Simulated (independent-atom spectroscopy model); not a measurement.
## DyB₂C₂: photoelectron survey

Material: DyB₂C₂, density 6.839 g/cm³ (from a cell in the Crystallography Open Database). Simulated without chemical shifts from Dirac-Slater cross sections, dipole angular factors and TPP-2M paths; analyser transmission is flat. The TPP-2M gap parameter is set to 0, which shortens the paths if the solid is an insulator. At this photon energy non-dipole terms are ignored and TPP-2M is extrapolated. Listed are full shells bound by more than 14 eV, with kinetic energy above 150 eV and area above 1 % of the strongest (a doublet is listed only if both partners pass the cuts on binding and kinetic energy, and then whole if its stronger partner passes 1 %); Auger lines and the 2s levels of N, O and F are left out, and shallow levels are bands in real solids.

Conditions: photon energy 5414.7 eV, 54.7° between source and analyser.

| binding energy (eV) | assignment | relative intensity |
| --- | --- | --- |
| 26.3 | Dy 5p | 5.9 |
| 49.9 | Dy 5s | 2.5 |
| 153.6 | Dy 4d | 32.7 |
| 188.0 | B 1s | 1.6 |
| 284.2 | C 1s | 3.4 |
| 293.2 | Dy 4p3/2 | 27.9 |
| 333.5 | Dy 4p1/2 | 15.5 |
| 414.2 | Dy 4s | 13.9 |
| 1292.0 | Dy 3d5/2 | 87.2 |
| 1333.0 | Dy 3d3/2 | 63.4 |
| 1676.0 | Dy 3p3/2 | 100.0 |
| 1842.0 | Dy 3p1/2 | 52.2 |
| 2047.0 | Dy 3s | 39.2 |
